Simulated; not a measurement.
CeThS2

The computed numbers are results of LDA, scalar-relativistic (collinear spin) in a plane-wave PAW code at 420 eV, 8×8×6 k-mesh, Gaussian smearing of 0.05 eV. The datasets are the program's generated set soft_2.

```
Ce S Th
1.0
     3.99140    0.00000    0.00000
     0.00000    3.99140    0.00000
     0.00000    0.00000    5.63549
Ce S Th
1 2 1
Cartesian
  0.0000 0.0000 0.0000
  0.0000 0.0000 2.8177
  1.9957 1.9957 0.0000
  1.9957 1.9957 2.8177
```

The chain of runs began from a structure of the Materials Project database, expanded in volume; all values here are this work's own. Such entries can be computed or ordered models and not known phases.

Magnetic state: weakly polarised, site spin moments Ce 0.08 μB.

The pressure at this geometry is -2.5 GPa.

**Question.** Which orbitals carry the states at the Fermi level, and how many states are there?

**Answer.** Within 0.1 eV of it: Ce 4f 68 %, Th 6d 12 %, Ce 5d 12 % (shares among the projected shells). The Fermi level sits on a steep edge: the density of states is 3.4, 5.1 and 10.4 states/eV per cell at −0.1, 0 and +0.1 eV.

Density of states (tetrahedra, averaged over 0.5 eV; states/eV per cell of 4 atoms; energy in eV from the Fermi level; projections on Löwdin-orthogonalised atomic orbitals, summed over sites):

```csv
E,total,S 3p,Ce 4f up,Ce 4f down,Th 5f up,Th 5f down,Ce 5d up,Ce 5d down,Th 6d up
-5.60,3.3,2.0,0.0,0.0,0.0,0.0,0.1,0.1,0.2
-5.10,4.6,3.0,0.0,0.0,0.0,0.0,0.2,0.2,0.3
-4.60,5.4,3.7,0.0,0.0,0.1,0.1,0.3,0.3,0.3
-4.10,7.0,5.0,0.1,0.1,0.1,0.1,0.3,0.3,0.3
-3.60,1.7,1.3,0.0,0.0,0.0,0.0,0.1,0.1,0.0
-3.10,0.0,0.0,0.0,0.0,0.0,0.0,0.0,0.0,0.0
-2.60,0.0,0.0,0.0,0.0,0.0,0.0,0.0,0.0,0.0
-2.10,0.5,0.0,0.0,0.0,0.0,0.0,0.1,0.1,0.1
-1.60,0.9,0.1,0.0,0.0,0.0,0.0,0.1,0.1,0.2
-1.10,1.5,0.1,0.1,0.1,0.1,0.1,0.2,0.2,0.3
-0.60,2.8,0.1,0.4,0.4,0.2,0.2,0.3,0.3,0.4
-0.10,4.9,0.1,1.7,1.3,0.2,0.2,0.3,0.3,0.3
0.40,22.1,0.1,9.7,9.9,0.5,0.5,0.3,0.3,0.3
0.90,5.5,0.1,1.0,1.2,0.9,0.9,0.4,0.4,0.2
1.40,6.2,0.1,0.3,0.3,1.8,1.8,0.4,0.4,0.3
1.90,8.9,0.1,0.2,0.2,3.3,3.3,0.3,0.3,0.3
2.40,9.0,0.3,0.2,0.2,3.2,3.2,0.3,0.3,0.5
2.90,6.2,0.5,0.1,0.1,1.3,1.3,0.5,0.5,0.7
3.40,7.0,0.6,0.0,0.0,0.9,0.9,1.1,1.1,0.8
3.90,5.3,0.5,0.0,0.0,0.5,0.5,0.9,0.9,0.6
4.40,5.3,0.5,0.0,0.0,0.3,0.3,0.9,0.9,0.6
4.90,5.0,0.5,0.0,0.0,0.1,0.1,0.8,0.8,0.7
```

For elements this heavy, spin–orbit coupling would shift levels and gaps; it isn't included here. The run wasn't fully tested for a lower electronic state. Site moments are of spin, integrated over atomic spheres.

The open shells may stand above their lowest state, and forces and pressures are less sure for it.

Time and hardware: the run behind this (4 atoms in its input, 3 SCF iterations) took 37 s of wall time on 4 threads of Arm Neoverse N1, with a peak memory of 0.85 GiB. Command: `dft run input.yaml --threads 4 --pin off --max-ram 4096MiB --backend cpu --events-out ev --progress --plain --runs-dir out`. The host was shared, and the program was a development build.
